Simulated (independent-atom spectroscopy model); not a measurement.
Calculated for a thin film: kinematic factor at the mean atomic weight, Rutherford cross section in the laboratory frame with L'Ecuyer screening, area = atoms × cross section. Energy loss, isotope splitting and nuclear resonances are left out, resolution is ideal, and atoms about as light as the ion give no peak. Conditions: 2 MeV ⁴He ions, scattering angle 160°.

Question: Which composition gives this spectrum?

```
energy (keV)  relative intensity
        1229                 7.7
        1770                86.5
        1788               100.0
```

In this model the signal per atom, relative to the largest, is 0.0773 for the peak at 1229, 0.865 for the peak at 1770, 1.00 for the peak at 1788.

A. La₂SI
B. La₂S₃I₃
C. LaSI
D. La₂S₃I

Answer: C. Assignments: 1229 S, 1770 I, 1788 La. Intensity over signal per atom gives S 7.7/0.0773 ≈ 100, I 86.5/0.865 ≈ 100, La 100.0/1.00 ≈ 100, in the ratio 1 : 1 : 1.
